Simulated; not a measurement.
Here is the system:

ScRhN₂:
```
CELL_PARAMETERS angstrom
      1.60969     0.92936     5.82152
     -1.60969     0.92936     5.82152
      0.00000    -1.85871     5.82152
ATOMIC_POSITIONS crystal
  Sc 0.50000 0.50000 0.50000
  Rh 0.00000 0.00000 0.00000
  N  0.89578 0.89578 0.89578
  N  0.10422 0.10422 0.10422
```

This is the PBEsol-relaxed structure.

Problem. All from plane-wave PAW PBEsol, unless another level is named. Predict the electronic character.

Solution. metallic (no gap).

Problem. Next, the density of states at the Fermi level?

Solution. 1.00 states/eV per atom (mean over ±0.08 eV).

Problem. Predict the formation energy from the elements (no fitted shifts).

Solution. -0.31 eV/atom.

Space group R-3m. The start of the workflow was typed in or built on a structure type; neither database checked (COD, Materials Project) lists it. Its standing as an ambient phase is unchecked. The cell was relaxed with PBEsol under the symmetry of its start; its stability against distortions is not shown here. The workflow began spin-polarised and lost its moments. The references are the lowest solids computed at this level, not always the standard phases (solids in place of the gases). Spin–orbit coupling is left out wherever it is not named.

Potentials: the later of the program's two PAW sets.
